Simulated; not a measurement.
**W₂SeS₃ and its competing phases**

All numbers below come from an electronic-structure code, DFT PBE, scalar-relativistic, plane waves, PAW. All cells share a 420 eV cutoff and Γ-centred k meshes spaced at most about 0.3 Å⁻¹ (about 0.25 or finer for metals, 2π included). No spin polarisation.

Formation energies are uncorrected and refer to the elements' standard structures at the same level.

These are static total energies at zero pressure. Weakly bound directions are ill-defined at this level, which has no dispersion term (WS2 P6_3/mmc, WSe2 P6_3/mmc). Spin–orbit coupling, which can matter for W, is left out. The reference forms of S and Se are held partly by dispersion forces, which this level lacks.

The competitors are the elements and 10 reference phases of this chemical system (from databases or known types, among them W2Se3S, W2SeS3, W3Se2S4, WS, WS2, WS3, WSe, WSe2), relaxed at the same level; other known phases may be missing.

The candidate was reached from: random cell.

```
W Se S
1.0
     4.09854    0.00000    0.00000
     0.00000    4.09854    0.00000
     0.00000    0.00000    7.27706
W Se S
2 1 3
Direct
  0.50000 0.50000 0.18584
  0.50000 0.50000 0.81416
  0.00000 0.00000 0.50000
  0.00000 0.50000 0.00000
  0.50000 0.00000 0.00000
  0.50000 0.50000 0.50000
```

**Question.** Is it stable, and against what?

**Answer.** Not stable. Its formation energy is 0.829 eV/atom. The lowest competing mixture at this composition is this:

| phase | space group | source | share of atoms | ΔE_f (eV/atom) |
| --- | --- | --- | --- | --- |
| WS2 | P6_3/mmc (No. 194) | Materials Project | 0.7500 | -0.833 |
| WSe2 | P6_3/mmc (No. 194) | COD | 0.2500 | -0.561 |

The mixture lies at -0.765 eV/atom, and the candidate lies 1.59 eV/atom above it. The candidate matches no cell in the subsets of the Crystallography Open Database and the Materials Project at hand. The margin is far too high for a likely synthesis.
